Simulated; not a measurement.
A scan (energy against volume; even scaling of the relaxed cell, symmetry kept) gave these values. Level of theory: r2SCAN (plane waves to 500 eV, PAW, scalar-relativistic).

| Item | Value |
|---|---|
| Bulk modulus at fixed cell shape B₀ (third-order Birch-Murnaghan fit) | 225 GPa |
| Pressure derivative B₀′ (fit) | 3.7 |
| Equilibrium volume of the fit | 6.85 Å³/atom |

Problem. Of these crystals, all scanned alike, which one is it?
(A) BeO (wurtzite)
(B) ZnSiP₂ (chalcopyrite)
(C) Ti₃Al (D019 type, space group P6_3/mmc)
(D) hypothetical PbS (space group P6_3/mmc)

Solution. A, BeO (wurtzite). The others have, for the bulk modulus at fixed cell shape: Ti3Al 121 GPa, ZnSiP2 93.6 GPa, PbS 44.7 GPa

All were relaxed with their symmetry unable to fall. PbS was placed on the wurtzite prototype; in this space group it isn't among the measured cells at hand, so it is a hypothetical phase, unless it forms under other conditions; the measured ambient cells at hand have space group No. 225. Relaxed ZnSiP2 has the space group of a phase filed in the COD or a table of measured cells, and wasn't matched to it further. Spin-orbit coupling is left out. The relaxation of PbS began in P6_3mc and ended in this group. Ti3Al is run without spin polarisation. With the shape held, the modulus is that of even scaling; a crystal free to change shape is softer.

(A scan under strain: stresses follow from slopes of the energy per volume, elastic moduli from its curvatures.)
